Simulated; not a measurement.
MgSiN₂:
```cif
data_Mg4N8Si4
_chemical_formula_sum 'N8 Si4 Mg4'
_space_group_name_H-M_alt 'P 1'
_space_group_IT_number 1
_cell_length_a 5.27600
_cell_length_b 6.47172
_cell_length_c 4.99385
_cell_angle_alpha 90.000
_cell_angle_beta 90.000
_cell_angle_gamma 90.000
loop_
_space_group_symop_operation_xyz
  'x, y, z'
loop_
_atom_site_label
_atom_site_type_symbol
_atom_site_fract_x
_atom_site_fract_y
_atom_site_fract_z
_atom_site_occupancy
N1 N 0.04833 0.09561 0.34697 1
N2 N 0.95167 0.90439 0.84697 1
N3 N 0.45167 0.59561 0.84697 1
N4 N 0.54833 0.40439 0.34697 1
N5 N 0.10886 0.65546 0.40985 1
N6 N 0.89114 0.34454 0.90985 1
N7 N 0.39114 0.15546 0.90985 1
N8 N 0.60886 0.84454 0.40985 1
Si1 Si 0.07021 0.12549 0.99946 1
Si2 Si 0.92979 0.87451 0.49946 1
Si3 Si 0.42979 0.62549 0.49946 1
Si4 Si 0.57021 0.37451 0.99946 1
Mg1 Mg 0.08405 0.62275 0.98772 1
Mg2 Mg 0.91595 0.37725 0.48772 1
Mg3 Mg 0.41595 0.12275 0.48772 1
Mg4 Mg 0.58405 0.87725 0.98772 1
```

Relaxed with PBEsol.

Task: Give the optical modes at the zone centre with their infrared activity from DFPT, DFT-PBEsol with PAW potentials.

Result: Transverse frequencies, without the LO–TO term; a row sums one degenerate level.

```
ω (cm⁻¹)  degeneracy  IR ((D/Å)²/amu)     activity
--------  ----------  ---------------  -----------
212                1             0.00  IR-inactive
215                1             0.00  IR-inactive
217                1             0.03           IR
242                1             0.00  IR-inactive
282                1             0.10           IR
283                1             0.00  IR-inactive
294                1             0.01           IR
311                1             0.00  IR-inactive
311                1             0.15           IR
325                1            14.24           IR
342                1             2.93           IR
348                1             5.77           IR
350                1             0.00  IR-inactive
388                1             6.66           IR
393                1             0.00  IR-inactive
401                1             0.20           IR
429                1             1.57           IR
438                1             0.00  IR-inactive
459                1             0.13           IR
488                1             0.37           IR
500                1            13.80           IR
504                1             8.36           IR
509                1             9.57           IR
516                1            19.30           IR
524                1             1.21           IR
548                1             0.00  IR-inactive
564                1             0.00  IR-inactive
577                1            42.32           IR
608                1             2.64           IR
609                1             0.01  IR-inactive
631                1             0.00  IR-inactive
666                1            13.59           IR
698                1            11.00           IR
698                1            44.82           IR
733                1            44.98           IR
743                1             0.00  IR-inactive
769                1             0.33           IR
826                1             0.23           IR
837                1            56.69           IR
846                1            38.71           IR
881                1             0.00  IR-inactive
890                1            49.15           IR
895                1            12.06           IR
907                1             0.00  IR-inactive
946                1             8.37           IR
```

Task: How high does the top mode go among those that the LO–TO term moves?

Result: 1008 cm⁻¹ for q along x, 999 cm⁻¹ for q along y, 1011 cm⁻¹ for q along z.

Space group Pna2_1. The cell was relaxed with PBEsol under the symmetry of its start; of distortions, only those at the zone centre were tested.

Potentials: the later of the program's two PAW sets.
